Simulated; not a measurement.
The relaxed structure here is a generated cell of CoGe2: the first start was made by placing the elements on the sites of a structure type, and the end was not matched to a known phase here, so it may be hypothetical.

The end point of a relaxation of CoGe2. Space group Fd-3m (No. 227), AFLOW prototype A2B_cF24_227_c_a (C9, as in SiO2). Computed with r2SCAN (plane waves to 500 eV, PAW, scalar-relativistic).

```xyz
6
Lattice="0.0000 4.9270 4.9270 4.9270 0.0000 4.9270 4.9270 4.9270 0.0000" Properties=species:S:1:pos:R:3 pbc="T T T"
Ge     1.2317     1.2317     1.2317
Ge     1.2317     3.6952     3.6952
Ge     3.6952     1.2317     3.6952
Ge     3.6952     3.6952     1.2317
Co     2.4635     2.4635     2.4635
Co     0.0000     0.0000     0.0000
```

```json
{
  "volume_per_atom": "39.87 Å³",
  "band_gap": "zero (metallic)",
  "Density of states at the Fermi level": "about 0.50 states/eV/atom (0.05 eV Fermi–Dirac broadening, 8×8×8 k-mesh)",
  "magnetic_moment": "zero (the starting moments vanished)",
  "shortest_distances": "Co–Ge 2.13 Å; Ge–Ge 3.48 Å",
  "k-mesh": "8×8×8"
}
```

Band energies at high-symmetry points (eV from the Fermi level; labels of this space group; no spin-orbit coupling), from −5 eV up to 2.2 eV:

```tsv
point	energies
Γ	-4.46 -2.61 -2.61 -2.45 -2.45 -2.45 -1.61 -1.61 -1.61 -1.45 -1.45 -0.92 -0.92 -0.92 1.93 1.93
X	-2.94 -2.94 -2.48 -2.48 -2.40 -2.40 -2.02 -2.02 -1.88 -1.88 -0.79 -0.79 0.36 0.36 2.00 2.00
U	-3.08 -2.82 -2.51 -2.43 -2.41 -2.35 -2.26 -2.00 -1.75 -1.59 -1.19 -0.65 0.01 0.52 1.62 1.91
K	-3.08 -2.82 -2.51 -2.43 -2.41 -2.35 -2.26 -2.00 -1.75 -1.59 -1.19 -0.65 0.01 0.52 1.62 1.91
L	-3.53 -2.60 -2.53 -2.53 -2.34 -2.34 -2.22 -1.98 -1.98 -1.16 -1.16 -0.66 -0.66 0.67 2.08
W	-2.94 -2.94 -2.48 -2.48 -2.36 -2.36 -2.16 -2.16 -1.62 -1.62 -1.00 -1.00 0.33 0.33 1.77 1.77
```

No spin polarisation in the result: the starting moments vanished. A magnetic state may lie lower.

The run could not lose the symmetry of its start: the end is stationary, and may be a saddle point rather than a minimum.

All atoms sit on sites fixed by symmetry, so only the cell could relax.
